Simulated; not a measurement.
With plane-wave PAW PBE, LaBi in the rock salt structure (Fm-3m) relaxes to a = 6.661 Å. Bi has 6 nearest neighbours from 3.33 Å (octahedral). Its formation energy from the elements is -1.06 eV/atom, with no fitted shifts.

Electronic character: metallic (no gap).

The first step of the workflow began from a Materials Project structure, measured or hypothetical; the Crystallography Open Database files this formula in space group No. 225, but the cells were not matched. Whether it is the stable phase at ambient conditions was not checked. Symmetry was held in the PBE relaxation; its stability against distortions is not shown here. The references are the lowest solids computed at this level, not always the standard phases. Scalar-relativistic: spin–orbit coupling is off unless named, which matters more the heavier the elements.

Potentials: the later of the program's two PAW sets.
